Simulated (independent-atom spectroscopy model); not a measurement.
## X-ray fluorescence of NaZnP₂HO₇

Material: NaZnP₂HO₇, density 3.231 g/cm³ (from a DFT-relaxed cell). Calculated with the Sherman equation for a thick sample under monochromatic light: primary fluorescence only, ideal detector. Only a fixed set of main lines is modelled (Kα, Kβ; from Sc Lℓ, Lη, Lα, Lβ1-4,6,15, Lγ1-3; from Gd Mα and Mβ, which are rough), and Siegbahn partners within 80 eV are merged at their weighted mean. Lines under 1 keV or 0.3 % are left out.

Conditions: 40 keV photons, incidence 90°, take-off 30° from the surface.

```
energy (keV)  assignment  relative intensity  depth (μm)
       8.631    Zn Kα1,2               100.0          47
       9.572    Zn Kβ1,3                18.2          62
```

The depth is the 1/e sampling depth of each line in this geometry.

No peak is listed for Na, P, H, O: its lines are not excited, lie outside the range or fall under the cut.
